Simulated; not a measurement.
Consider the following.

BN:
```cif
data_B4N4
_chemical_formula_sum 'N4 B4'
_space_group_name_H-M_alt 'F-43m'
_space_group_IT_number 216
_space_group_name_Hall 'F -4 2 3'
_cell_length_a 3.60573
_cell_length_b 3.60573
_cell_length_c 3.60573
_cell_angle_alpha 90.000
_cell_angle_beta 90.000
_cell_angle_gamma 90.000
loop_
_atom_site_label
_atom_site_type_symbol
_atom_site_symmetry_multiplicity
_atom_site_Wyckoff_symbol
_atom_site_fract_x
_atom_site_fract_y
_atom_site_fract_z
_atom_site_occupancy
N1 N 4 c 0.25000 0.25000 0.25000 1
B1 B 4 a 0.00000 0.00000 0.00000 1
```
(The calculation used a cell of 2 atoms; values per cell refer to that cell.)

This is the PBEsol-relaxed structure.

Problem. All from plane-wave PAW PBEsol, unless another level is named. Predict the Born charges (a third of the trace).

Solution. N -1.90, B +1.90 e.

Problem. What about the largest static χ(2) component?

Solution. 5.5 pm/V.

Symmetry was held in the PBEsol relaxation.

Potentials: the later of the program's two PAW sets.
